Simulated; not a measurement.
GdB$_{2}$Ru$_{3}$:
```xyz
6
Lattice="5.4967 0.0000 0.0000 -2.7484 4.7603 0.0000 0.0000 0.0000 3.0166" Properties=species:S:1:pos:R:3 pbc="T T T"
Gd     0.0000     0.0000     0.0000
B      0.0000     3.1735     0.0000
B      2.7484     1.5868     0.0000
Ru     2.7484     0.0000     1.5083
Ru     1.3742     2.3802     1.5083
Ru    -1.3742     2.3802     1.5083
```
The run is spin-polarised; directions of the spins, atom by atom: ↓ 0 0 ↑ ↑ ↑ (small on Ru, about 0.2 μB each).

Relaxed with r²SCAN.

Question: Give the Bader charges and basin volumes of the independent atoms, the unnamed program at the r²SCAN level (PAW).

Answer: 

```csv
atom,Bader charge (e),Bader volume (Å³)
Gd1,+1.51,15.7
B2,-0.31,8.0
Ru4,-0.30,15.8
```

Space group P6/mmm. The first step of the workflow began from a Materials Project structure, measured or hypothetical; the Crystallography Open Database files this formula in space group No. 191, but the cells were not matched. Its standing as an ambient phase is unchecked. Symmetry was held in the r²SCAN relaxation; its stability against distortions is not shown here. Spin order of the final state: Gd moments parallel to each other, with small opposite moments on Ru, chosen from 2 collinear starts compared on coarse meshes (ties went to the first, and starts can fall back to one state), not a proven ground state. Caveat: open 4f shells can settle in a state that is not the lowest. Other orbital occupations within this spin state were not tried. No Hubbard U is applied. Scalar-relativistic: spin–orbit coupling is off unless named, which matters more the heavier the elements.

Potentials: the later of the program's two PAW sets.
